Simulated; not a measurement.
**AcTe in the CsCl-type structure**

Computed with an electronic-structure code (plane waves, PAW, 600 eV cutoff): r²SCAN, scalar-relativistic, no spin polarisation, 8×8×8 k-mesh, Gaussian smearing of 0.05 eV; PAW files: the program's generated set soft_2.

```xyz
2
Lattice="4.0754 0.0000 0.0000 0.0000 4.0754 0.0000 0.0000 0.0000 4.0754" Properties=species:S:1:pos:R:3 pbc="T T T"
Ac    0.0000    0.0000    0.0000
Te    2.0377    2.0377    2.0377
```

The structure was built from a prototype; whether the compound forms in it isn't claimed.

The run above is the reference. The same cell was run again with other input settings; several of them aren't fit for production, so the rows show the settings' effect and aren't properties of the material.

| keys changed | outcome | ΔE (meV/atom) | P (GPa) | gap on the mesh (eV) | cell moment (μB) | largest force component (eV/Å) | SCF iterations | rough core-seconds | new warnings |
| --- | --- | --- | --- | --- | --- | --- | --- | --- | --- |
| none (reference) | converged | 0.0 | 0.0 | metal | – | 0.000 | – | – | – |
| hamiltonian.hubbard: {"sites": [{"species": "Ac", "l": "f", "u_eff": 4.0}], "double_counting": "amf"}; scf.initial_density.chi_scale: 0.3 | converged | – | -0.1 | metal | – | 0.000 | 9 | 15 | filled band counts differ across k points |
| hamiltonian.dispersion: "d3bjatm"; accuracy: "medium" | converged | – | -1.5 | metal | – | 0.000 | 8 | 14 | – |
| kpoints.mp_grid.grid: [8, 8, 8] → [10, 10, 10]; scf.occupations.width: 0.05 → 0.15 | converged | 2.5 | 0.0 | metal | – | 0.000 | 8 | 16 | – |
| accuracy: "medium"; scf.occupations.width: 0.05 → null; scf.occupations.method: "gaussian" → "tetrahedron" | converged | -2.4 | -0.1 | metal | – | 0.000 | 8 | 11 | band table not solved further; tetrahedron derivatives may miss energy slope |
| kpoints.mp_grid.shift: [0.5, 0.5, 0.5] | converged | 7.6 | 0.1 | metal | – | 0.000 | 8 | 7 | – |
| scf.initial_density.chi_scale: 0.0; hamiltonian.xc: "r2scan" → "pbesol" | converged | – | -3.0 | metal | – | 0.000 | 6 | 5 | – |
| scf.algorithm: "direct_min" | converged | 0.0 | 0.0 | metal | – | 0.000 | 7 | 40 | – |
| scf.initial_density.chi_scale: 0.1 | converged | 0.0 | 0.0 | metal | – | 0.000 | 8 | 11 | – |

ΔE is the energy with the smearing extrapolated to zero. It is left out where the change alters the Hamiltonian or the spin treatment. The varied runs start from atomic densities (corrected by the program's trained start where that serves), with the default search for lower states unless a row changes it.

Question: What happens with these changes: scf.n_extra_bands: 16; kpoints.mp_grid.shift: [0.5, 0.5, 0.5]?

Answer: outcome converged, ΔE (meV/atom) 7.6, P (GPa) 0.1, gap on the mesh (eV) metal, largest force component (eV/Å) 0.000, SCF iterations 8, rough core-seconds 8.

Changing scf.algorithm only steers the path to self-consistency, so the energy stays within 0.5 meV/atom.

Changing scf.initial_density.chi_scale only steers the path to self-consistency, so the energy stays within 0.5 meV/atom.

The pair part of a dispersion correction pulls inward (a three-body part mostly pushes out), and in metals and ionic crystals with large ions it often overbinds.

Of the reference: For elements this heavy, spin–orbit coupling would shift levels and gaps; it isn't included here. The cell is a metal with an odd number of electrons, and spin polarisation wasn't tried.

Hardware used for the timed runs behind this: 2 threads of Arm Neoverse V2. The hosts were shared with other jobs. The program was a development build.
